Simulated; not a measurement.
**TiO2 with La replacing Ti: gradients before and after relaxing the atoms**

Start: a supercell of TiO2 (rutile type, P4_2/mnm) built from a COD entry, with all atoms left at the host's positions.

Space group Pmmm (No. 47); a = 6.4944, b = 6.4944, c = 8.8722 Å.

| site | Wyckoff | site symmetry | x | y | z |
| --- | --- | --- | --- | --- | --- |
| La | 1a | mmm | 0.0000 | 0.0000 | 0.0000 |
| Ti2 | 2q | mm2 | 0.0000 | 0.0000 | 0.3333 |
| Ti4 | 1f | mmm | 0.5000 | 0.5000 | 0.0000 |
| Ti5 | 2t | mm2 | 0.5000 | 0.5000 | 0.3333 |
| Ti7 | 2s | mm2 | 0.5000 | 0.0000 | 0.1667 |
| Ti8 | 1d | mmm | 0.5000 | 0.0000 | 0.5000 |
| Ti10 | 2r | mm2 | 0.0000 | 0.5000 | 0.1667 |
| Ti11 | 1g | mmm | 0.0000 | 0.5000 | 0.5000 |
| O13 | 2i | 2mm | 0.3050 | 0.0000 | 0.0000 |
| O14 | 4w | .m. | 0.3050 | 0.0000 | 0.3333 |
| O16 | 2k | 2mm | 0.8050 | 0.5000 | 0.0000 |
| O17 | 4x | .m. | 0.8050 | 0.5000 | 0.3333 |
| O19 | 4v | m.. | 0.5000 | 0.3050 | 0.1667 |
| O20 | 2p | m2m | 0.5000 | 0.3050 | 0.5000 |
| O22 | 4u | m.. | 0.0000 | 0.8050 | 0.1667 |
| O23 | 2n | m2m | 0.0000 | 0.8050 | 0.5000 |

One atom of each set is listed.

Method: Kohn–Sham DFT, PBE, plane waves and PAW, scalar-relativistic, collinear spin, 420 eV cutoff, Γ-centred 3×3×2 k-points, Fermi–Dirac smearing 0.01 eV. Start moments as typed (μB): 1 on each La, none on the rest.

The largest force at the start is 7.2 eV/Å. Relaxing the ions at fixed cell moves them by 0.336 Å at most (atom 34, O) and 0.125 Å rms.

```csv
site,moved (Å),first shell before,first shell after,V_zz before (10²¹ V/m²),η before
La,0.000,6 O at 1.95–1.98 Å,6 O at 2.15–2.27 Å,-49.8,0.43
Ti2,0.090,6 O at 1.95–1.98 Å,6 O at 1.87–1.98 Å,-2.89,0.75
Ti5,0.006,6 O at 1.95–1.98 Å,6 O at 1.94–1.96 Å,-2.17,0.25
Ti7,0.099,6 O at 1.95–1.98 Å,6 O at 1.89–1.98 Å,-3.00,0.18
Ti10,0.039,6 O at 1.95–1.98 Å,6 O at 1.88–1.98 Å,-3.05,0.31
Ti11,0.000,6 O at 1.95–1.98 Å,6 O at 1.94–1.95 Å,-2.20,0.14
O13,0.165,"2 Ti at 1.95 Å, 1 La at 1.98 Å","2 Ti at 1.92 Å, 1 La at 2.15 Å",5.13,0.73
O16,0.010,3 Ti at 1.95–1.98 Å,3 Ti at 1.97–1.99 Å,2.31,0.78
O17,0.064,3 Ti at 1.95–1.98 Å,3 Ti at 1.94–1.98 Å,2.29,0.97
O22,0.336,"2 Ti at 1.95–1.98 Å, 1 La at 1.95 Å","2 Ti at 1.87–1.88 Å, 1 La at 2.27 Å",4.05,0.53
O23,0.031,3 Ti at 1.95–1.98 Å,3 Ti at 1.90–1.95 Å,2.15,0.92
```

Question: What are V_zz and η after the relaxation?

Answer: 

```json
{"site": "La", "V_zz after": "-25.7", "η after": "0.84", "change of V_zz": "–"}
{"site": "Ti2", "V_zz after": "6.80", "η after": "0.55", "change of V_zz": "–"}
{"site": "Ti5", "V_zz after": "1.77", "η after": "0.34", "change of V_zz": "–"}
{"site": "Ti7", "V_zz after": "-4.92", "η after": "0.05", "change of V_zz": "-1.92"}
{"site": "Ti10", "V_zz after": "-4.93", "η after": "0.80", "change of V_zz": "–"}
{"site": "Ti11", "V_zz after": "-0.94", "η after": "0.90", "change of V_zz": "+1.26"}
{"site": "O13", "V_zz after": "6.73", "η after": "0.57", "change of V_zz": "+1.60"}
{"site": "O16", "V_zz after": "1.82", "η after": "0.13", "change of V_zz": "-0.49"}
{"site": "O17", "V_zz after": "-2.66", "η after": "0.75", "change of V_zz": "–"}
{"site": "O22", "V_zz after": "1.87", "η after": "0.85", "change of V_zz": "-2.18"}
{"site": "O23", "V_zz after": "2.42", "η after": "0.89", "change of V_zz": "+0.27"}
```

The largest change of V_zz along a kept axis is on O22, from 4.05 to 1.87. The whole tensor moves most on La, by 61.23 along its most changed direction. In per cent, |V_zz| changes by -57 to +64 on Ti, -54 to +31 on O (all sites that start above 2, bar those whose gradient vanishes or changes sign or whose main axis turns by over 40°). Where |V_zz| stays above 0.1 and the axes keep their order, η moves most on Ti11, from 0.14 to 0.90. On O22, O23 V_xx and V_yy change places (or their axes turn by over 50°), so the two values of η hide a larger change. On La, Ti10, Ti2, O17, Ti5 the largest principal value lies along another axis in the second run, so the two V_zz can't be compared directly. The table leaves out 5 of the 16 sites, with |V_zz| up to 2.47; their tensors move by 0.71 at most along any direction. The statements above cover all sites. The electronic state changes along with the positions (absolute moment from 0.8 to 0.0 μB), so the changes aren't those of geometry alone. The host's own positions weren't relaxed first, so part of the change far from the defect can be the host's relaxation.

The defect repeats with the cell of 36 atoms, so it feels its images: sites between two images don't show the values beside a lone defect, and zeros or small values of η there can come from the images' arrangement. O and Ti carry a gradient in the pure host already, so the values there aren't the defect's effect alone. The defect cell has no gap above 0.1 eV on its mesh, so the values can hang on the smearing and the k-mesh. Without spin–orbit coupling (the program notes it for La) the gradients can shift by some per cent, and by up to a factor of two, as the program warns.
Before: The cell keeps the host's lattice, where the PBE pressure is 19 GPa. The run lost most of its start moments on La; a state with other moments may lie lower. The neighbours have not yet relaxed around the defect (largest force 7.2 eV/Å), so the values at and beside it are those of a strained start, not of the defect in a real crystal.
After: The relaxation keeps the site symmetry mmm of the start, so the impurity can't leave its site; a distortion that would localise the partly filled state isn't explored. The cell keeps the host's lattice, where the PBE pressure is 17 GPa. The start moments die out, and the run ends without spin.

Timing: of two timed runs behind this (inputs of 36 atoms), the shorter needed 84 s of wall time and the longer 4.7 min, on 4 threads of Arm Neoverse V1. Launch command: `dft run input.yaml --threads 4 --pin off --max-ram 8192MiB --backend cpu --events-out ev --progress --plain --runs-dir out`. The machines were shared, so the times are rough. The program was a development build.
